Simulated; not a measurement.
A starting guess for SnPd:

```xyz
6
Lattice="5.6574 0.0000 0.0000 -2.8287 4.8995 0.0000 0.0000 0.0000 4.5160" Properties=species:S:1:pos:R:3 pbc="T T T"
Pd    -1.4144     2.4497     0.0000
Pd     2.8287     0.0000     0.0000
Pd     1.4144     2.4497     0.0000
Sn     2.8287     1.6332     2.2580
Sn     0.0000     3.2663     2.2580
Sn     0.0000     0.0000     0.0000
```

Task: What pressure does DFT-PBE with PAW potentials find here?

Result: 1.4 GPa.

Task: Cell and atoms are relaxed under the start's symmetry. What changes?

Result: The volume grows by 1.4 % and the energy changes by -3 meV/atom; space group P6/mmm. Structure at the end of this first relaxation, on a coarse k-mesh:
```xyz
6
Lattice="5.7256 0.0000 0.0000 -2.8628 4.9585 0.0000 0.0000 0.0000 4.4724" Properties=species:S:1:pos:R:3 pbc="T T T"
Pd    -1.4314     2.4792     0.0000
Pd     2.8628     0.0000     0.0000
Pd     1.4314     2.4792     0.0000
Sn     2.8628     1.6528     2.2362
Sn     0.0000     3.3057     2.2362
Sn     0.0000     0.0000     0.0000
```

The start of the workflow was typed in or built on a structure type; neither database checked (COD, Materials Project) lists it. COD files the formula under space group No. 62, 194. Its standing as an ambient phase is unchecked. The PBE relaxation kept the symmetry of its start; whether a distortion lowers the energy is not shown. No spin polarisation was allowed. Spin–orbit coupling is left out wherever it is not named.

Potentials: the earlier of the program's two PAW sets.
